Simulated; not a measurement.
## How far is this CsH2 from the hull?

The calculation used DFT PBE, scalar-relativistic, plane waves, PAW. Settings: cutoff 420 eV, Γ-centred meshes spaced at most about 0.3 Å⁻¹, and about 0.25 Å⁻¹ or finer for metals (2π included), Gaussian smearing. No spin polarisation.

Energies over the elements count from the elements' standard structures at the same level (H₂ as a molecule), with no fitted energy shifts.

All energies are static (0 K, no zero-point motion). With hydrogen, zero-point motion can shift formation energies by some tens of meV/atom.

The competitors are the elements and 1 reference phase of this chemical system (from databases or known types: CsH), relaxed at the same level; other known phases may be missing.

The candidate was reached from: ordered vacancies on the cation sites of nickel arsenide, changed on relaxing.

```yaml
crystal:
  lattice:
    - [-2.66839, 3.48576, 4.14311]
    - [2.66839, -3.48576, 4.14311]
    - [2.66839, 3.48576, -4.14311]
  atoms:
    - { symbol: Cs, position: [0.00000, 0.00000, 0.00000] }
    - { symbol: H, position: [0.45422, 0.95422, 0.50000] }
    - { symbol: H, position: [0.54578, 0.04578, 0.50000] }
```

Q: Into what would it decompose?

A: Its formation energy is 0.067 eV/atom. The lowest competing mixture at this composition is this:

```tsv
phase	space group	source	share of atoms	ΔE_f (eV/atom)
H₂ gas	-	element	0.3333	0.000
CsH	Fm-3m (No. 225)	textbook type	0.6667	-0.161
```

The mixture lies at -0.107 eV/atom, and the candidate lies 174 meV/atom above it. The candidate matches no cell in the subsets of the Crystallography Open Database and the Materials Project at hand. At finite temperature the entropy of the gas favours decomposition further. It holds H–H pairs as short as in free H₂ molecules (shortest 0.76 Å).
